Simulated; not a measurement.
A starting guess for CsI:

```yaml
crystal:
  lattice:
    - [4.56670, 0.00000, 0.00000]
    - [0.00000, 4.56670, 0.00000]
    - [0.00000, 0.00000, 4.56670]
  atoms:
    - { symbol: Cs, position: [0.00000, 0.00000, 0.00000] }
    - { symbol: I, position: [0.50000, 0.50000, 0.50000] }
```

Task: What pressure does DFT-PBEsol with PAW potentials find here?

Result: -0.5 GPa.

Task: Cell and atoms are relaxed under the start's symmetry. What changes?

Result: The volume shrinks by 4.1 % and the energy changes by -3 meV/atom; space group Pm-3m. Structure at the end of this first relaxation, on a coarse k-mesh:
```yaml
crystal:
  lattice:
    - [4.50376, 0.00000, 0.00000]
    - [0.00000, 4.50376, 0.00000]
    - [0.00000, 0.00000, 4.50376]
  atoms:
    - { symbol: Cs, position: [0.00000, 0.00000, 0.00000] }
    - { symbol: I, position: [0.50000, 0.50000, 0.50000] }
```

The PBEsol relaxation kept the symmetry of its start. Scalar-relativistic: spin–orbit coupling is off unless named, which matters more the heavier the elements.

Potentials: the later of the program's two PAW sets.
